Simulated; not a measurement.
SnC (wurtzite, P6_3mc) at seven volumes, DFT-PBE with PAW potentials, shape and atoms relaxed at each. One row is withheld.

| V (Å³/atom) | P (GPa) | gap on the k-mesh (eV) |
|---|---|---|
| 14.939 | 14.49 | 1.36 |
| 15.432 | 8.82 | 1.17 |
| 15.924 | 4.04 | 0.99 |
| 16.417 | 0.00 | 0.80 |
| 16.909 | ? | ? |
| 17.402 | -6.26 | 0.44 |
| 17.894 | -8.65 | 0.26 |

Task: Fit the shown pressures and predict the withheld one.

Result: Third-order Birch–Murnaghan: P = (3/2)B₀(x^(7/2) − x^(5/2))[1 + (3/4)(B′ − 4)(x − 1)] with x = (V₀/V)^(2/3). Least squares on the six rows gives V₀ = 16.418 Å³/atom, B₀ = 123.0 GPa, B′ = 4.69. At V = 16.909, x = 0.9805 and P = -3.38 GPa. The run itself gave -3.40 GPa.

Task: Do the same for the gap.

Result: A parabola in y = ln(V/V₀) gives E_g = 0.80 + (-6.1)y + (-2)y² eV; at y = 0.0295 that is 0.62 eV. The run gave 0.62 eV.

The start of the workflow was typed in or built on a structure type; neither database checked (COD, Materials Project) lists it. Whether it is the stable phase at ambient conditions was not checked. The PBE relaxation kept the symmetry of its start; whether a distortion lowers the energy is not shown. Its formation energy is positive at this level, so the cell may be metastable or incomplete. Scalar-relativistic: spin–orbit coupling is off unless named, which matters more the heavier the elements.

Potentials: the later of the program's two PAW sets.
